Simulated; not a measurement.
## AuCu3-type AcSn3

Level of theory: DFT, PBEsol, scalar-relativistic, no spin polarisation; plane waves to 600 eV with PAW datasets, 6×6×6 k-mesh, Gaussian smearing of 0.05 eV; PAW files: the program's generated set soft_2.

```
Ac Sn
1.0
     4.84243    0.00000    0.00000
     0.00000    4.84243    0.00000
     0.00000    0.00000    4.84243
Ac Sn
1 3
Cartesian
  0.0000 0.0000 0.0000
  0.0000 2.4212 2.4212
  2.4212 2.4212 0.0000
  2.4212 0.0000 2.4212
```

The structure was built from a prototype; whether the compound forms in it isn't claimed.

The cell above was scaled in volume, its shape and atoms being fixed by the lattice's symmetry. Energies are counted from the cell above.

```csv
V (Å³/atom),ΔE (meV/atom),P from the stress (GPa)
27.252,9.16,2.68
27.820,2.22,1.27
28.388,0.00,0.01
28.955,2.01,-1.11
29.523,7.76,-2.07
```

Problem. Do the energies and the pressures agree? Compare −ΔE/ΔV between neighbouring points (1 meV/Å³ = 0.1602 GPa) with the mean of their pressures.

Solution. 
```
interval (Å³/atom)  −ΔE/ΔV (GPa)  mean P (GPa)
    27.25 to 27.82           2.0           2.0
    27.82 to 28.39           0.6           0.6
    28.39 to 28.96          -0.6          -0.5
    28.96 to 29.52          -1.6          -1.6
```
They differ by 0.03 GPa at most.

Problem. What do the two routes give for V0, B0 and B0′?

Solution. A third-order Birch–Murnaghan fit of the energies: V0 = 28.39 Å³/atom, B0 = 59 GPa, B0′ = 4.9. A polynomial of P in ln V, with B = −dP/d ln V at P = 0: V0 = 28.39 Å³/atom, B0 = 60 GPa, B0′ = 5.2. B0′ isn't converged to its last digit.

B0·V0 = 59.4 GPa × 28.39 Å³ = 10.52 eV/atom sets the scale: near the minimum ΔE ≈ ½ B0 V0 x², with x = V/V0 − 1, and a pressure of 0.6 GPa squeezes the volume by about 1 %. At the ends of the curve: x = −4.0 % predicts 8.5 meV/atom and the run gives 9.2; x = +4.0 % predicts 8.4 meV/atom and the run gives 7.8. The curve is steeper than the parabola on the compressed side and flatter on the expanded side: the bulk modulus rises with pressure.

No spin–orbit coupling, a notable omission for heavy elements. The run is a metal.

Time and hardware: 5 of the runs behind this (PBEsol single point; inputs of 4 atoms) took 3.5 to 14 s of wall time each (median 4.5 s), on 4 threads (processor not recorded). The program was a development build.
